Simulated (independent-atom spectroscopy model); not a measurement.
X-ray reflectivity of AlAs / SrTiO₃

Calculated: specular X-ray reflectivity by Parratt recursion with Névot-Croce roughness and Henke factors; no beam divergence or background; θ is the grazing angle of incidence, not 2θ. Photon energy 6930.3 eV; layers from the top.

```csv
layer,density (g/cm³),thickness (nm),roughness of its top (nm)
AlAs,3.73,20.5,0.26
SrTiO₃,5.12,substrate,0.78
```

```tsv
θ (°)	log₁₀ R
0.1	-0.01
0.15	-0.02
0.2	-0.03
0.25	-0.04
0.3	-0.10
0.35	-1.31
0.4	-0.83
0.45	-1.60
0.5	-2.36
0.55	-1.88
0.6	-1.95
0.65	-2.40
0.7	-2.98
0.75	-2.69
0.8	-2.57
0.85	-2.77
0.9	-3.22
0.95	-3.40
1	-3.16
1.05	-3.13
1.1	-3.35
1.15	-3.72
1.2	-3.74
1.25	-3.57
1.3	-3.59
1.35	-3.80
1.4	-4.07
1.45	-4.05
1.5	-3.94
1.55	-3.98
1.6	-4.17
1.65	-4.35
1.7	-4.33
1.75	-4.27
1.8	-4.32
1.85	-4.47
1.9	-4.60
1.95	-4.59
2	-4.56
2.05	-4.62
2.1	-4.74
2.15	-4.83
2.2	-4.84
2.25	-4.83
2.3	-4.89
2.35	-4.98
2.4	-5.05
2.45	-5.07
2.5	-5.08
2.55	-5.13
2.6	-5.21
2.65	-5.27
2.7	-5.29
2.75	-5.32
2.8	-5.37
2.85	-5.43
2.9	-5.48
2.95	-5.51
3	-5.54
3.05	-5.58
```

The reflectivity stays below one half from 0.35° on. Away from its ends the grid shows 8 minima deeper than 0.02 in log₁₀ R, and log₁₀ R is -5.6 at 3.05°.
